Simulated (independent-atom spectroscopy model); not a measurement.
## X-ray reflectivity of BN / Nb₂O₅ / SrTiO₃ / Si

Model calculation of the specular X-ray reflectivity by Parratt recursion with Névot-Croce roughness and Henke factors; no beam divergence or background; θ is the grazing angle of incidence, not 2θ. Photon energy 8047.8 eV; layers from the top.

```csv
layer,density (g/cm³),thickness (nm),roughness of its top (nm)
BN,2.08,3.87,0.62
Nb₂O₅,4.03,6.05,0.46
SrTiO₃,4.5,30.4,0.61
Si,2.33,substrate,0.62
```

(θ (°), log₁₀ R): (0.070, 0.00), (0.090, -0.01), (0.110, -0.01), (0.130, -0.01), (0.150, -0.01), (0.170, -0.01), (0.190, -0.02), (0.210, -0.02), (0.230, -0.03), (0.250, -0.05), (0.270, -0.08), (0.290, -0.20), (0.310, -0.94), (0.330, -1.08), (0.350, -1.27), (0.370, -2.85), (0.390, -1.90), (0.410, -1.76), (0.430, -2.28), (0.450, -4.26), (0.470, -2.41), (0.490, -2.25), (0.510, -2.54), (0.530, -3.51), (0.550, -3.46), (0.570, -2.88), (0.590, -2.86), (0.610, -3.12), (0.630, -3.44), (0.650, -3.53), (0.670, -3.67), (0.690, -3.92), (0.710, -3.60), (0.730, -3.26), (0.750, -3.19), (0.770, -3.44), (0.790, -4.27), (0.810, -4.05), (0.830, -3.36), (0.850, -3.16)

The reflectivity stays below one half from 0.31° on. Away from its ends the grid shows 5 minima deeper than 0.02 in log₁₀ R, and log₁₀ R is -3.2 at 0.85°.
